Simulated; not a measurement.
MoSe2:
```xyz
6
Lattice="3.2482 0.0000 0.0000 -1.6241 2.8130 0.0000 0.0000 0.0000 12.7419" Properties=species:S:1:pos:R:3 pbc="T T T"
Mo     1.6241     0.9377     9.5564
Mo     0.0000     1.8753     3.1855
Se     0.0000     1.8753    11.2137
Se     1.6241     0.9377     1.5282
Se     1.6241     0.9377     4.8428
Se     0.0000     1.8753     7.8991
```

Tensor components refer to the Cartesian frame of this cell.

Q: Give the high-frequency dielectric tensor and the Born effective charge tensors of the independent atoms from DFPT, DFT-LDA with PAW potentials.

A: 
ε∞:
```
16.8  0.00  0.00
0.00  16.8  0.00
0.00  0.00  8.80
```
Z* of atom 1 (Mo), rows: field, columns: displacement, in e:
```
-1.87   0.00   0.00
 0.00  -1.87   0.00
 0.00   0.00  -1.16
```
Z* of atom 3 (Se), rows: field, columns: displacement, in e:
```
0.94  0.00  0.00
0.00  0.94  0.00
0.00  0.00  0.58
```

Space group P6_3/mmc. Symmetry was held in the LDA relaxation; phonons on a q-mesh show no instability. No spin polarisation was allowed. A crystal of weakly bound layers computed without a dispersion correction: the cell and the soft elastic constants depend strongly on that. Scalar-relativistic: spin–orbit coupling is off unless named, which matters more the heavier the elements.

Potentials: the earlier of the program's two PAW sets. The files were generated under PBE; for other functionals the program regenerates the frozen cores, and for LDA and PBEsol the local potential too.
